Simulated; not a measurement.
**Is this Ga3O4 stable against decomposition?**

All numbers below come from DFT PBE, scalar-relativistic, plane waves, PAW. All cells share a 420 eV cutoff and Γ-centred k meshes spaced about 0.3 Å⁻¹ or finer (0.25 for metals, 2π included). No spin polarisation.

The zero of energy is the elements' standard structures at the same level (O₂ as a molecule); no fitted shifts are applied.

All energies are static (0 K, no zero-point motion). Weakly bound directions are ill-defined at this level, which has no dispersion term (Ga3O4 R-3m). In Ga3O4 R-3m an odd number of electrons in the primitive cell allows no gap without spin; a larger cell or a magnetic state could open one. A magnetic state wasn't ruled out in cells without spin, among them Ga3O4 R-3m.

The competitors are the elements and 3 reference phases of this chemical system (from databases or known types: Ga2O, Ga2O3, GaO), relaxed at the same level; other known phases may be missing.

The candidate was reached from: a cell proposed by chemical analogy.

```xyz
7
Lattice="1.5995 0.9235 10.6138 -1.5995 0.9235 10.6138 0.0000 -1.8470 10.6138" Properties=species:S:1:pos:R:3 pbc="T T T"
Ga    0.0000    0.0000    7.6280
Ga    0.0000    0.0000   24.2135
Ga    0.0000    0.0000    0.0000
O     0.0000    0.0000   28.3504
O     0.0000    0.0000    9.6108
O     0.0000    0.0000    3.4911
O     0.0000    0.0000   22.2308
```

Question: Is it stable, and against what?

Answer: Not stable. Its formation energy is -1.584 eV/atom. The lowest competing mixture at this composition is this:

```tsv
phase	space group	source	share of atoms	ΔE_f (eV/atom)
Ga	-	element	0.0476	-0.0013
Ga2O3	C2/m (No. 12)	Materials Project	0.9524	-1.823
```

The lowest database cell of Ga (-0.0013) lies slightly below the reference, hence the non-zero entry.

The mixture lies at -1.736 eV/atom, and the candidate lies 152 meV/atom above it. The candidate matches no cell in the subsets of the Crystallography Open Database and the Materials Project at hand. It is metastable at best. Phonons aren't part of this comparison.
